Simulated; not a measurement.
LiSn:
```xyz
6
Lattice="5.1070 0.0000 0.0000 0.0000 3.1713 0.0000 -2.0708 0.0000 7.4129" Properties=species:S:1:pos:R:3 pbc="T T T"
Li     0.6784     1.5856     2.4347
Li     2.3578     1.5856     4.9782
Sn    -0.1249     0.0000     4.9037
Sn     3.1610     0.0000     2.5092
Li     2.5535     1.5856     0.0000
Sn     0.0000     0.0000     0.0000
```

Relaxed with PBEsol. Special points in fractions of this cell's reciprocal vectors: Γ (0.000, 0.000, 0.000); Z (0.000, 0.500, 0.000); D (0.000, 0.500, 0.500); B (0.000, 0.000, 0.500); A (-0.500, 0.000, 0.500); E (-0.500, 0.500, 0.500); C2 (-0.500, 0.500, 0.000); Y2 (-0.500, 0.000, 0.000).

### Question
List the band energies nearest the Fermi level at these points for plane-wave PAW PBEsol.

### Answer
In eV from the Fermi level; about four levels below and three above (degenerate sets whole), none deeper than 8.9 eV; points with the same levels are listed once.

| k | below | above |
|---|---|---|
| Γ | -2.98 -2.93 -2.15 -1.50 | 1.04 2.07 3.44 |
| Z | -2.61 -2.52 -0.36 -0.34 | 0.38 0.81 2.67 |
| D | -3.15 -1.34 -0.83 -0.35 | 1.16 1.32 2.22 |
| B | -3.52 -3.12 -1.67 -1.31 | 0.30 0.91 2.15 |
| A | -4.48 -2.91 -2.81 -0.01 | 0.52 4.18 4.52 |
| E | -2.68 -2.53 -0.67 -0.42 | 1.88 2.40 2.66 |
| C2 | -2.90 -2.66 -0.99 -0.72 | 2.00 2.53 2.88 |
| Y2 | -8.07 -4.48 -3.22 -2.97 | 0.78 0.99 3.44 |

Space group P2/m. The workflow started from an entry of the Crystallography Open Database (COD). Whether it is the stable phase at ambient conditions was not checked. The PBEsol relaxation kept the symmetry of its start; whether a distortion lowers the energy is not shown. Spin–orbit coupling is left out wherever it is not named.

Potentials: the later of the program's two PAW sets.
